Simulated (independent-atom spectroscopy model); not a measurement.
Calculated for a thin film: kinematic factor at the mean atomic weight, Rutherford cross section in the laboratory frame with L'Ecuyer screening, area = atoms × cross section. Energy loss, isotope splitting and nuclear resonances are left out, resolution is ideal, and atoms about as light as the ion give no peak. Conditions: 2 MeV ⁷Li ions, scattering angle 120°.

Q: Every element of the compound shows at least one peak. Which elements are present, and in what ratio?

| energy (keV) | relative intensity |
| --- | --- |
| 1247 | 11.3 |
| 1397 | 9.5 |
| 1477 | 100.0 |

In this model the signal per atom, relative to the largest, is 0.453 for the peak at 1247, 0.756 for the peak at 1397, 1.00 for the peak at 1477.

A: Sc₂Ga₈Co. Assignments: 1247 Sc, 1397 Co, 1477 Ga. Intensity over signal per atom gives Sc 11.3/0.453 ≈ 25, Co 9.5/0.756 ≈ 12, Ga 100.0/1.00 ≈ 100, in the ratio 2 : 1 : 8.
